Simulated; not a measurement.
**Data sheet: CoMo (DFT)**

CoMo:
```cif
data_Co4Mo4
_chemical_formula_sum 'Co4 Mo4'
_space_group_name_H-M_alt 'Fm-3m'
_space_group_IT_number 225
_space_group_name_Hall '-F 4 2 3'
_cell_length_a 4.85793
_cell_length_b 4.85793
_cell_length_c 4.85793
_cell_angle_alpha 90.000
_cell_angle_beta 90.000
_cell_angle_gamma 90.000
loop_
_atom_site_label
_atom_site_type_symbol
_atom_site_symmetry_multiplicity
_atom_site_Wyckoff_symbol
_atom_site_fract_x
_atom_site_fract_y
_atom_site_fract_z
_atom_site_occupancy
Co1 Co 4 a 0.00000 0.00000 0.00000 1
Mo1 Mo 4 b 0.50000 0.50000 0.50000 1
```
(The calculation used a cell of 2 atoms; values per cell refer to that cell.)

Space group Fm-3m (No. 225), rock salt; conventional cell a = b = c = 4.858 Å, α = β = γ = 90.00°.

Method: plane-wave PAW PBE. The cell and atoms are relaxed at this level. Other levels are named where they apply.

Cell and energy:

| Property | Value |
|---|---|
| Volume per atom | 14.33 Å³ |
| Density | 8.97 g/cm³ |
| Formation energy from the elements (no fitted shifts) | 0.78 eV/atom |

Electronic structure:

| Quantity | Value |
|---|---|
| Electronic character | metallic (no gap) |
| Density of states at the Fermi level | 1.8 states/eV per atom (mean over ±0.08 eV) |
| Gap with spin–orbit coupling | none (metallic) |

Magnetism:

| Quantity | Result |
|---|---|
| Magnetic order | non-magnetic (starting moments vanished) |

Mechanics:

| Quantity | Value |
|---|---|
| Bulk modulus (Birch–Murnaghan fit) | 2100 kbar |
| Pressure derivative B′ | 4.4 |

The start of the workflow was typed in or built on a structure type; neither database checked (COD, Materials Project) lists it. Whether it is the stable phase at ambient conditions was not checked. The PBE relaxation kept the symmetry of its start; its stability against distortions is not shown here. The workflow began spin-polarised and lost its moments. Its formation energy is positive at this level, so the cell may be metastable or incomplete. The references are the lowest solids computed at this level, not always the standard phases. Spin–orbit coupling is left out wherever it is not named.

Potentials: the later of the program's two PAW sets.
